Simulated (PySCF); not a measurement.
H4F2GaN (SMILES N.[F][GaH][F]): properties at several levels of theory

**Molecular properties.** Dipole moment: 5.76 D (PBE/def2-TZVP, PySCF) [1]. Dipole moment: 5.87 D (r2SCAN/def2-TZVP, PySCF) [1]. Highest occupied level: -7.35 eV (PBE/def2-TZVP, PySCF) [1]. Highest occupied level: -7.74 eV (r2SCAN/def2-TZVP, PySCF) [1]. Mean static polarisability: 37.6 bohr³ (PBE/def2-TZVP, PySCF) [1]. Mean static polarisability: 35.9 bohr³ (r2SCAN/def2-TZVP, PySCF) [1]. Orbital gap: 6.27 eV (PBE/def2-TZVP, PySCF) [1]. Orbital gap: 7.40 eV (r2SCAN/def2-TZVP, PySCF) [1].

[1] gas phase, geometry ωB97X-D3(BJ)/def2-SVP.

Read each number with its level of theory.
